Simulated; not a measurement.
# Property card for Zr

Zr:
```xyz
1
Lattice="-1.7410 1.7410 1.7410 1.7410 -1.7410 1.7410 1.7410 1.7410 -1.7410" Properties=species:S:1:pos:R:3 pbc="T T T"
Zr     0.0000     0.0000     0.0000
```

Space group Im-3m (No. 229), bcc (W type); conventional cell a = b = c = 3.4821 Å, α = β = γ = 90.00°.

Method: DFT-LDA with PAW potentials. Geometry: relaxed at this level of theory. Other levels are named where they apply.

### Cell and energy

```
Property             Result
---------------  ----------
Volume per atom    21.11 Å³
Density          7.18 g/cm³
```

### Electronic structure

```
Item                                                                       Result
------------------------------------  -------------------------------------------
Electronic character                                            metallic (no gap)
Density of states at the Fermi level  1.4 states/eV per atom (mean over ±0.08 eV)
```

### Mechanics

```
Item                                                                                 Result
-------------------------------------  ----------------------------------------------------
Bulk modulus (Birch–Murnaghan fit)                                                 96.5 GPa
Pressure derivative B′                                                                  2.9
Elastic constants (relaxed ions, GPa)                    C11 = 97.1, C12 = 98.9, C44 = 28.3
Mechanical stability                   marginal (the smallest eigenvalue of C is near zero)
```

### Phonons

```
Item                                                 Result
-------------------------------  --------------------------
Dynamical stability on the path  unstable, down to 54i cm⁻¹
```

This is a known high-temperature phase of the composition, computed here at zero pressure and temperature. The LDA relaxation kept the symmetry of its start. The run is not spin-polarised. As this level gives no gap, shear constants depend on the k-mesh and smearing (Fermi–Dirac, 0.1 eV here). As this level gives no gap, phonon frequencies hold no LO–TO term and depend on the k-mesh and smearing (Fermi–Dirac, 0.1 eV here). Spin–orbit coupling is left out wherever it is not named.

Potentials: the earlier of the program's two PAW sets. The files were generated under PBE; for other functionals the program regenerates the frozen cores, and for LDA and PBEsol the local potential too.
